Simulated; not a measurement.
The relaxed structure here is a generated cell of Rh: the first start was made by placing the elements on the sites of a structure type, and the end was not matched to a known phase here, so it may be hypothetical. Known forms of Rh include space group No. 225.

One stationary structure of Rh. Space group P6₃/mmc (No. 194), hcp (Mg type). The numbers are results of r2SCAN (plane waves to 500 eV, PAW, scalar-relativistic), not measurements.

```xyz
2
Lattice="2.7021 0.0000 0.0000 -1.3511 2.3401 0.0000 0.0000 0.0000 4.3549" Properties=species:S:1:pos:R:3 pbc="T T T"
Rh     1.3511     0.7800     3.2662
Rh     0.0000     1.5601     1.0887
```

| Property | Value |
|---|---|
| Volume per atom | 13.77 Å³ |
| Band gap | no gap (metallic) |
| Density of states at the Fermi level | about 1.6 states/eV/atom (0.05 eV Fermi–Dirac broadening, 20×20×11 k-mesh) |
| Shortest distances | Rh–Rh 2.68 Å |
| k-mesh | 20×20×11 |

No spin polarisation in the result.

The run could not lose the symmetry of its start, so the end can be a saddle point.
